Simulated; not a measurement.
CdHgSe$_{2}$ in space group P-4m2 (No. 115; Cd on 1c, Hg on 1a, Se on 2g) under volume change, r²SCAN in a plane-wave PAW code, shape and atoms relaxed at each volume.

```
V (Å³/atom)  E − E(relaxed) (meV/atom)  P (GPa)  gap on the k-mesh (eV)
-----------  -------------------------  -------  ----------------------
26.566                            44.9     5.99                    0.32
27.442                            18.7     3.64                    0.26
28.318                             4.4     1.66                    0.20
29.193                             0.0     0.00                    0.15
30.069                             3.9    -1.40                    0.10
30.945                            14.9    -2.58                    0.05
31.821                            31.8    -3.56                    0.00
```

Problem. What does a third-order Birch–Murnaghan fit give for V₀, B₀ and B′?

Solution. V₀ = 29.19 Å³/atom, B₀ = 50.7 GPa, B′ = 4.8.

The workflow started from a Materials Project entry (that database holds measured and hypothetical structures alike); the Crystallography Open Database copy checked does not list it. With Cd and Hg taken as one species the cell has the higher symmetry F-43m, so it may be an ordered model of a mixed-site phase. Its standing as an ambient phase is unchecked. Symmetry was held in the r²SCAN relaxation; its stability against distortions is not shown here. Spin–orbit coupling is left out wherever it is not named.

Potentials: the later of the program's two PAW sets.
